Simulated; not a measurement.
CdHC2O3: ¹⁷O nuclear quadrupole resonance

Cell: a measured structure from the Crystallography Open Database (COD) whose atoms were relaxed with PBE, the cell held.

```cif
data_CdHC2O3
_symmetry_space_group_name_H-M 'P2_1/c'
_symmetry_Int_Tables_number 14
_cell_length_a 3.5793
_cell_length_b 10.4878
_cell_length_c 8.5834
_cell_angle_alpha 90.000
_cell_angle_beta 99.551
_cell_angle_gamma 90.000
loop_
_atom_site_label
_atom_site_type_symbol
_atom_site_symmetry_multiplicity
_atom_site_Wyckoff_symbol
_atom_site_fract_x
_atom_site_fract_y
_atom_site_fract_z
Cd Cd 4 e 0.2124 0.6244 0.9241
H H 4 e 0.8484 0.6350 0.1797
C9 C 4 e 0.5721 0.5569 0.5998
C13 C 4 e 0.3469 0.5751 0.4419
O17 O 4 e 0.6526 0.6272 0.7197
O21 O 4 e 0.1588 0.6649 0.3702
O25 O 4 e 0.7705 0.5937 0.0768
```

One atom of each set is listed.

The numbers come from a DFT calculation (PBE, plane waves and PAW, scalar-relativistic, 420 eV cutoff, Γ-centred 9×3×4 k-points, Fermi–Dirac smearing 0.05 eV).

¹⁷O: I = 5/2, Q = -25.58 mb (year-2017 value). Static lattice, zero field.

Sites with a gradient: O17 (4 atoms; 1 C at 1.26 Å; also 2 Cd at 2.43–2.55 Å); O21 (4 atoms; 1 C at 1.26 Å, 1 Cd at 2.26 Å; also 1 H at 1.84 Å); O25 (4 atoms; 1 H at 0.98 Å, 3 Cd at 2.22–2.29 Å).

Problem. The simulated spectrum has lines at 0.825, 1.54, 1.61, 1.64, 1.80, 2.34, 3.40 MHz. Sort them into the sets that belong together, and say which site each set most likely comes from.

Solution. For I = 5/2 and η = 0 the lines are 3|C_Q|/20 and twice that; η pulls their ratio below 2. At large η the states mix, and weaker lines appear at sums of the main ones; lines under 5 % of the strongest are left out. O17: 1.54, 2.34 MHz (|C_Q| = 8.19 MHz, η = 0.52). O21: 1.61, 1.80, 3.40 MHz (|C_Q| = 6.65 MHz, η = 0.87). O25: 0.825, 1.64 MHz (|C_Q| = 5.47 MHz, η = 0.06).

The sites follow from the calculation. At O25 V_zz points along its shortest bond, to H (within 1°).

Without spin–orbit coupling (the program notes it for Cd) the gradients can shift by some per cent, and by up to a factor of two, as the program warns.

Time and hardware: the run behind this (28 atoms in its input) took 9.4 min on 2 threads of Arm Neoverse N1, with a peak memory of 1.6 GiB. The command was `dft run input.yaml --threads 2 --pin off --max-ram 5120MiB --backend cpu --events-out ev --progress --plain --runs-dir out`. The host was shared with other jobs. The program was a development build.
